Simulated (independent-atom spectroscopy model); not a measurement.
# NdPd: microprobe k-ratios

Material: NdPd, density 8.562 g/cm³ (from a DFT-relaxed cell). k-ratios are calculated against notional pure-element standards by Monte Carlo with 8000 tracks; absorption is included, secondary fluorescence is not, and H to Be give no line.

Beam 25 keV at normal incidence, take-off angle 40°.

| line | mass share (%) | k-ratio | k / mass fraction | escaping fraction | mean depth (nm) |
| --- | --- | --- | --- | --- | --- |
| Nd Lα | 57.6 | 0.523 | 0.91 | 0.80 | 430 |
| Pd Lα | 42.4 | 0.356 | 0.84 | 0.60 | 470 |

Run: 1.2 s of CPU time on 1 thread of Intel(R) Xeon(R) Processor @ 2.60GHz (shared host), peak memory 0.87 GiB. The time includes the standards where they had not yet been cached.
